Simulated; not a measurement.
A starting guess for Si:

```
CELL_PARAMETERS angstrom
      0.00000     2.71500     2.71500
      2.71500     0.00000     2.71500
      2.71500     2.71500     0.00000
ATOMIC_POSITIONS crystal
  Si 0.50000 0.50000 0.50000
  Si 0.75000 0.75000 0.75000
```

Question: What pressure does PBE+D3(BJ) in a plane-wave PAW code find here?

Answer: -0.4 GPa.

Question: Cell and atoms are relaxed under the start's symmetry. What changes?

Answer: The volume shrinks by 0.5 % and the energy changes by 0 meV/atom; space group Fd-3m. Structure at the end of this first relaxation, on an 8×8×8 k-mesh:
```
CELL_PARAMETERS angstrom
      0.00000     2.71084     2.71084
      2.71084     0.00000     2.71084
      2.71084     2.71084     0.00000
ATOMIC_POSITIONS crystal
  Si 0.50000 0.50000 0.50000
  Si 0.75000 0.75000 0.75000
```

Symmetry was held in the PBE+D3(BJ) relaxation.

Potentials: the later of the program's two PAW sets.
